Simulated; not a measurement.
A run. Input:

Input:
```yaml
crystal:
  lattice:
    - [5.9927134314, 0.0, 0.0]
    - [0.0, 5.903333257, 0.0]
    - [0.0, 0.0, 5.9119969087]
  atoms:
    - { symbol: Ta, position: [0.0662168627, 0.2786250202, 0.2441849552] }
    - { symbol: Ta, position: [0.9337831373, 0.7213749798, 0.7441849552] }
    - { symbol: Ta, position: [0.4337831373, 0.2786250202, 0.7441849552] }
    - { symbol: Ta, position: [0.5662168627, 0.7213749798, 0.2441849552] }
    - { symbol: S, position: [0.3866244055, 0.0776112598, 0.3757588224] }
    - { symbol: S, position: [0.6133755945, 0.9223887402, 0.8757588224] }
    - { symbol: S, position: [0.1133755945, 0.0776112598, 0.8757588224] }
    - { symbol: S, position: [0.8866244055, 0.9223887402, 0.3757588224] }
    - { symbol: S, position: [0.7615179063, 0.4307740186, 0.4930562224] }
    - { symbol: S, position: [0.2384820937, 0.5692259814, 0.9930562224] }
    - { symbol: S, position: [0.7384820937, 0.4307740186, 0.9930562224] }
    - { symbol: S, position: [0.2615179063, 0.5692259814, 0.4930562224] }
kpoints:
  mp_grid: { grid: [7, 7, 7] }
basis: { xc_grid: 2 }
hamiltonian:
  xc: pbesol
  pseudopotentials: { paw: { folder: ./paw }, kind: paw }
scf:
  occupations: { method: gaussian, width: 0.05 }
relax:
  f_tol: 0.002
  max_steps: 60
  cell: { stress_tol: 0.015 }
output: { eigenvalues: true }
```

Output (shortened):

```
Pseudopotential: Ta, paw, valence charge 13
Pseudopotential: S, paw, valence charge 6
Functional definition: PBEsol
Crystal: 12 atoms, lattice volume = 209.149 Å³
Basis set: ecut = 420 eV, 4033 PW (Γ), exchange–correlation on 90×80×80 points (8 copies of the dense FFT grid, shifted against one another)
Bands: 62, of which v1, the nominal top of the filled ones, is band 50 counted from 1 (49 counted from 0)
Symmetry: 4 space group operations
Space group: Pca21 (ITA 29), of the structure as read, at distance tolerance 5.9e-5 Å
k-points: 64 of 343 (time reversal used)
SCF 1 converged in 8 iterations: F = -46318.639661 eV  dr2 = 6.67e-8
relax step   1: F+E_penalty+E_count = -46318.63966102 eV  Δ(F+E_penalty+E_count) = +0.000e0 eV  max|allowed force component| = 1.859e-2 eV/Å  Δτ_max = 0.0000 Å  P = -0.025 GPa  Ω = 209.149 Å³  (8 SCF iters, dr2 threshold 1.00e-7 eV, accepted)
Crystal: 12 atoms, lattice volume = 209.069 Å³
SCF 2 converged in 6 iterations: F = -46318.639801 eV  dr2 = 5.65e-10
relax step   2: F+E_penalty+E_count = -46318.63980143 eV  Δ(F+E_penalty+E_count) = -1.404e-4 eV  max|allowed force component| = 6.586e-3 eV/Å  Δτ_max = 0.0021 Å  P = +0.020 GPa  Ω = 209.069 Å³  energy of the carried Pulay correction = +1.789e-5 eV  (6 SCF …
Crystal: 12 atoms, lattice volume = 209.089 Å³
SCF 3 converged in 6 iterations: F = -46318.639854 eV  dr2 = 3.66e-11
relax step   3: F+E_penalty+E_count = -46318.63985429 eV  Δ(F+E_penalty+E_count) = -5.286e-5 eV  max|allowed force component| = 2.726e-3 eV/Å  Δτ_max = 0.0011 Å  P =  0.000 GPa  Ω = 209.089 Å³  energy of the carried Pulay correction = +1.331e-5 eV  (6 SCF …
Crystal: 12 atoms, lattice volume = 209.086 Å³
SCF 4 converged in 6 iterations: F = -46318.639862 eV  dr2 = 3.88e-12
relax step   4: F+E_penalty+E_count = -46318.63986203 eV  Δ(F+E_penalty+E_count) = -7.746e-6 eV  max|allowed force component| = 1.423e-3 eV/Å  Δτ_max = 0.0004 Å  P = +0.000 GPa  Ω = 209.086 Å³  energy of the carried Pulay correction = +1.408e-5 eV  (6 SCF …
Crystal: 12 atoms, lattice volume = 209.086 Å³
SCF 5 converged in 8 iterations: F = -46318.639841 eV  dr2 = 3.20e-13
relax step   5: F+E_penalty+E_count = -46318.63984149 eV  Δ(F+E_penalty+E_count) = +2.054e-5 eV  max|allowed force component| = 1.423e-3 eV/Å  Δτ_max = 0.0000 Å  P = +0.000 GPa  Ω = 209.086 Å³  stress off target by 2.82e-3 GPa  SCF on the basis re-selected at …
SCF converged after 8 iterations
Stability not checked: this state was not tested for a lower state beside it, because too few of the mixer's solves of this state at the end of the SCF gave a …
Free energy (F): -46318.639841 eV
Harris-Foulkes:  -46318.639841 eV  (|F-HF|=4.37e-11)
Internal energy: -46318.627528 eV  (E = F + TS)
E sigma→0 (E₀):  -46318.633685 eV
Entropy (-TS):   -0.012314 eV (-1.026 meV/atom)
Fermi energy:    12.318015 eV
--- Per-component energies (eV) ---
  E_band       = -598.954652
  E_kinetic    = 2427.225174
  E_local      = -4079.849827  (includes V_loc(G=0)·N_el)
  E_nonlocal   = 242.089380
  E_hartree    = 1454.837463
  E_xc         = -1983.480732
  E_vxc        = -1600.390399  (∫ρ·V_xc dr)
  E_paw        = -37463.588199  (= ΣΔE_a)
  E_vpaw       = -497.704289  (= ΣTr[D̂ρ^β])
  E_aug_tail   = 0.000397  (compensation charges beyond the density's cutoff)
  E_ewald      = -6917.211630
  E_core_change = 1.350446  (= ΣΔE_core)
  E_smearing   = -0.012314  (= −TS)
  E_closure    = 0.000000  (closes the sum)
  Σ components = -46318.639841   (vs F -46318.639841, Δ=0.00e0)
--- Forces (eV/Å), atoms counted from 1 ---
  atom   1  Ta    -0.00120844     0.00042930    -0.00040129
  atom   2  Ta     0.00120844    -0.00042930    -0.00040129
  atom   3  Ta     0.00120844     0.00042930    -0.00040129
  atom   4  Ta    -0.00120844    -0.00042930    -0.00040129
  atom   5  S     -0.00014775    -0.00050502    -0.00013492
  atom   6  S      0.00014775     0.00050502    -0.00013492
  atom   7  S      0.00014775    -0.00050502    -0.00013492
  atom   8  S     -0.00014775     0.00050502    -0.00013492
  atom   9  S     -0.00142283     0.00038579     0.00053623
  atom  10  S      0.00142283    -0.00038579     0.00053623
  atom  11  S      0.00142283     0.00038579     0.00053623
  atom  12  S     -0.00142283    -0.00038579     0.00053623
  max |Σ_I F_I| component: 6.66e-8 eV/Å
--- Stress (GPa, compression-positive) ---
       -0.001291       0.000000       0.000000
        0.000000      -0.001180       0.000000
        0.000000       0.000000       0.002821
  P = ⅓ Tr σ = 0.0001 GPa (0.001 kbar)
--- Band table (eV; the first three rows and the last of 64) ---
  k-point 0: bands = ["-56.5549", "-56.5539", "-56.5528", "-56.5527", "-23.1306", "-23.1186", "-23.1035", "-23.1031", "-23.0835", "-23.0751", "-23.0603", "-23.0586", "-23.0331", "-23.0227", "-23.0188", "-23.0124", "-3.5155", "-1.5790", "-1.4412", "-1.0973", …
  k-point 1: bands = ["-56.5548", "-56.5538", "-56.5529", "-56.5528", "-23.1306", "-23.1164", "-23.1085", "-23.1025", "-23.0786", "-23.0753", "-23.0610", "-23.0586", "-23.0340", "-23.0239", "-23.0185", "-23.0127", "-3.4421", "-1.6128", "-1.5408", "-1.0816", …
  k-point 2: bands = ["-56.5545", "-56.5537", "-56.5532", "-56.5529", "-23.1301", "-23.1169", "-23.1106", "-23.1013", "-23.0752", "-23.0706", "-23.0638", "-23.0590", "-23.0354", "-23.0271", "-23.0175", "-23.0134", "-3.2276", "-2.0052", "-1.4322", "-1.0371", …
  k-point 63: bands = ["-56.5538", "-56.5537", "-56.5534", "-56.5534", "-23.1212", "-23.1205", "-23.1190", "-23.1169", "-23.0676", "-23.0657", "-23.0610", "-23.0600", "-23.0241", "-23.0229", "-23.0220", "-23.0209", "-2.0911", "-1.8430", "-1.8117", "-1.6710", …
--- Relaxed structure (4 steps of the walk, 4 accepted, 1 SCFs on fresh bases) ---
  F+E_penalty+E_count = -46318.63984149 eV   max|allowed force component| = 1.423e-3 eV/Å   (the final SCF, on the basis selected at the relaxed cell)
  cell:  # Å, volume = 209.0859 Å³
    - [5.9893828306203964, 0.0, 0.0]
    - [0.0, 5.903197827797163, 0.0]
    - [0.0, 0.0, 5.91364576315646]
  atoms:
    - { symbol: Ta, position: [0.06617884638374584, 0.2786291566086879, 0.2441004245211256] }
    - { symbol: Ta, position: [0.9338211536162541, 0.7213708433913123, 0.7441004245211257] }
    - { symbol: Ta, position: [0.43382115361625423, 0.2786291566086879, 0.7441004245211257] }
    - { symbol: Ta, position: [0.5661788463837458, 0.7213708433913123, 0.2441004245211256] }
    - { symbol: S, position: [0.3866582465776709, 0.07774910232958289, 0.3757438987928618] }
    - { symbol: S, position: [0.6133417534223292, 0.922250897670417, 0.8757438987928619] }
    - { symbol: S, position: [0.11334175342232912, 0.07774910232958289, 0.8757438987928619] }
    - { symbol: S, position: [0.8866582465776709, 0.922250897670417, 0.3757438987928618] }
    - { symbol: S, position: [0.7610983498936524, 0.4306424795110236, 0.49315567668601284] }
    - { symbol: S, position: [0.2389016501063476, 0.5693575204889767, 0.993155676686013] }
    - { symbol: S, position: [0.7389016501063477, 0.4306424795110236, 0.993155676686013] }
    - { symbol: S, position: [0.26109834989365244, 0.5693575204889767, 0.49315567668601284] }
```

Cost: about 10 core-minutes (a rough figure) on shared cores.

Space group Pca2_1. The start of the workflow was typed in or built on a structure type; neither database checked (COD, Materials Project) lists it. COD files the formula under space group No. 42, 164, 166, 194. Whether it is the stable phase at ambient conditions was not checked. The cell was relaxed with PBEsol under the symmetry of its start; whether a distortion lowers the energy is not shown. No spin polarisation was allowed. Scalar-relativistic: spin–orbit coupling is off unless named, which matters more the heavier the elements.

Potentials: the earlier of the program's two PAW sets. The files were generated under PBE; for other functionals the program regenerates the frozen cores, and for LDA and PBEsol the local potential too.

The program is a plane-wave DFT code.
